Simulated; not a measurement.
AgBr:
Space group Fm-3m (No. 225); a = b = c = 5.785 Å, α = β = γ = 90.00°

```tsv
atom	site	symmetry	x	y	z
Ag	4b	m-3m	0.5000	0.5000	0.5000
Br	4a	m-3m	0.0000	0.0000	0.0000
```
(The calculation used a cell of 2 atoms; values per cell refer to that cell.)

Relaxed with r²SCAN.

Question: Decompose the optical modes at the zone centre into irreducible representations, and say which are infrared and Raman allowed.

Answer: Point group m-3m: Γ_opt = T1u. Infrared: T1u. Raman: none.

Question: Assign frequencies (DFPT, the unnamed program at the r²SCAN level (PAW); without the LO–TO term).

Answer: T1u 83 cm⁻¹.

The cell was relaxed with r²SCAN under the symmetry of its start; phonons on a q-mesh show no instability. The run is not spin-polarised.

Potentials: the later of the program's two PAW sets.
